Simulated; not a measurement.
Relaxed candidate structures of Y:

A. P6₃/mmc (No. 194), hP2, hcp (Mg type); a = 3.6826 Å, b = 3.6826 Å, c = 5.6984 Å, α = 90.00°, β = 90.00°, γ = 120.00°; Y 2d (0.667, 0.333, 0.250)

B. Fm-3m (No. 225), cF4, fcc (Cu type); a = 5.1018 Å, b = 5.1018 Å, c = 5.1018 Å, α = 90.00°, β = 90.00°, γ = 90.00°; Y 4a (0.000, 0.000, 0.000)

C. Im-3m (No. 229), cI2, bcc (W type); a = b = c = 4.0663 Å, α = β = γ = 90.00°; Y 2a (0.000, 0.000, 0.000)

Rank these by energy per atom (lowest first), as r2SCAN (plane waves to 500 eV, PAW, scalar-relativistic) gives it.

A (reference, the lowest of the structures calculated here), B (+0.05 eV/atom), C (+0.10 eV/atom)

Each run could gain symmetry but not lose that of its start, so entries can be saddle points. From databases, or of a type measured for this composition: P6₃/mmc, hP2, hcp (Mg type); Fm-3m, cF4, fcc (Cu type); Im-3m, cI2, bcc (W type), which is yttrium's high-temperature phase. Static energies at zero pressure. No spin polarisation in the result.
